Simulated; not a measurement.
Level of theory: DFT, PBE, scalar-relativistic, collinear spin; plane waves to 420 eV with PAW datasets, Γ-centred 8×8×8 mesh, 0.05 eV Gaussian smearing. The datasets are the program's generated set soft_2.

A compound XPb has these computed properties.

```
Space group                                  : Cmcm (No. 63)
Conventional cell                            : a = 4.674 Å, b = 11.857 Å, c = 4.515 Å, α = 90.00°, β = 90.00°, γ = 90.00°
Volume                                       : 31.28 Å³/atom
Band gap                                     : zero (metallic)
Density of states at the Fermi level         : 0.87 states/(eV·atom)
Magnetic state                               : ferromagnetic (the only order tried)
Site spin moments                            : X 6.88 μB
Spin moment of the cell                      : 14.46 μB
Bader charges                                : X 1.06; Pb -1.06 e
f electrons (orthogonalised atomic orbitals) : X 7.20
```

Sites: X on 4c, Pb on 4c.

Question: Which element is X?
A. Cm
B. Th
C. Pa
D. Ac

Answer: A. X is Cm, so the compound is CmPb.

The structure was built from a prototype; whether the compound forms in it isn't claimed.

Without a U the 5f levels of Cm lie too near the Fermi level, so their share of the states there, and what hangs on it, is overstated. No spin–orbit coupling, a notable omission for heavy elements. The run wasn't fully tested for a lower electronic state. Site moments are of spin, integrated over atomic spheres. The moments were started parallel, and the real magnetic order may be another.

Time and hardware: the run behind this (4 atoms in its input, 2 SCF iterations) took 6.6 min of wall time on 2 threads (processor not recorded). Command: `dft run input.yaml --threads 2 --pin off --max-ram 2662MiB --backend cpu --events-out ev --progress --plain --runs-dir out`. The program was a development build.
